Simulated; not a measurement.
## A decomposition energy, worked out: YScS4

Level of theory: DFT PBE, scalar-relativistic, plane waves, PAW. Settings: cutoff 420 eV, Γ-centred meshes spaced at most about 0.3 Å⁻¹, and about 0.25 Å⁻¹ or finer for metals (2π included), Gaussian smearing. No spin polarisation.

The zero of energy is the elements' standard structures at the same level; no fitted shifts are applied.

These are static total energies at zero pressure. The reference form of S is held partly by dispersion forces, which this level lacks.

A trial structure of YScS4 (reached from: ordered mixture on the cation sites of rutile; relaxed: space group Cmmm (No. 65), a = 8.788 Å, b = 8.803 Å, c = 3.917 Å) has a formation energy of -1.268 eV/atom. At its composition the lowest mixture among the elements and 8 reference phases computed alike (others may be missing) consists of these:

```json
{"phase": "S (solid)", "source": "element", "ΔE_f (eV/atom)": "-0.001"}
{"phase": "Sc2S3 (Fddd)", "source": "Materials Project", "ΔE_f (eV/atom)": "-1.936"}
{"phase": "Y2S3 (P2_1/m)", "source": "Materials Project", "ΔE_f (eV/atom)": "-2.113"}
```

The lowest database cell of S (-0.001) lies slightly below the reference, hence the non-zero entry.

Problem. Write the balanced decomposition and find its energy per atom, per formula unit and per mole of formula units.

Solution. Balancing Y, Sc and S gives 2 YScS4 → 2 S + Sc2S3 + Y2S3. The left side holds 12 atoms, and the products take 2/12 (S), 5/12 (Sc2S3) and 5/12 (Y2S3) of them. The mixture therefore lies at 2/12 × (-0.001) + 5/12 × (-1.936) + 5/12 × (-2.113) = -1.687 eV/atom. The reaction energy is -1.687 − (-1.268) = -0.419 eV/atom. Times 6 atoms that is -2.514 eV per YScS4, and times 96.485 it is -243 kJ per mole of YScS4. Decomposition is downhill, so the trial structure is unstable against this mixture.
